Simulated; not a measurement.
# Is this Sn2Bi2Te stable against decomposition?

Theory: DFT PBE, scalar-relativistic, plane waves, PAW. All cells share a 420 eV cutoff and Γ-centred k meshes spaced at most about 0.3 Å⁻¹ (about 0.25 or finer for metals, 2π included). No spin polarisation.

The zero of energy is the elements' standard structures at the same level; no fitted shifts are applied. The references include grey tin.

These are static total energies at zero pressure. Spin–orbit coupling, which can matter for Bi and Te, is left out. The reference form of Te is held partly by dispersion forces, which this level lacks.

The competitors are the elements and 14 reference phases of this chemical system (from databases or known types, among them Bi2Te, Bi2Te3, Bi4Te3, Bi8Te9, BiTe, BiTe3, Sn3Bi, Sn3Te), relaxed at the same level; other known phases may be missing.

The candidate was reached from: random cell.

```
CELL_PARAMETERS angstrom
5.57632 0.00000 0.00000
-2.78816 4.82923 0.00000
0.00000 0.00000 6.41573
ATOMIC_POSITIONS crystal
Sn 0.33333 0.66667 0.06945
Sn 0.66667 0.33333 0.06945
Bi 0.33333 0.66667 0.57748
Bi 0.66667 0.33333 0.57748
Te 0.00000 0.00000 0.10956
```

Problem. Is it stable, and against what?

Solution. Not stable. Its formation energy is 0.059 eV/atom. The lowest competing mixture at this composition is this:

```json
{"phase": "Sn", "space group": "-", "source": "element", "share of atoms": "0.2000", "ΔE_f (eV/atom)": "0.000"}
{"phase": "Bi", "space group": "-", "source": "element", "share of atoms": "0.4000", "ΔE_f (eV/atom)": "-0.0015"}
{"phase": "SnTe", "space group": "Fm-3m (No. 225)", "source": "Materials Project", "share of atoms": "0.4000", "ΔE_f (eV/atom)": "-0.288"}
```

The lowest database cell of Bi (-0.0015) lies slightly below the reference, hence the non-zero entry.

The mixture lies at -0.116 eV/atom, and the candidate lies 175 meV/atom above it (174 meV/atom from unrounded values). The candidate matches no cell in the subsets of the Crystallography Open Database and the Materials Project at hand. It is metastable at best. Whether it is a true minimum wasn't tested by phonons.
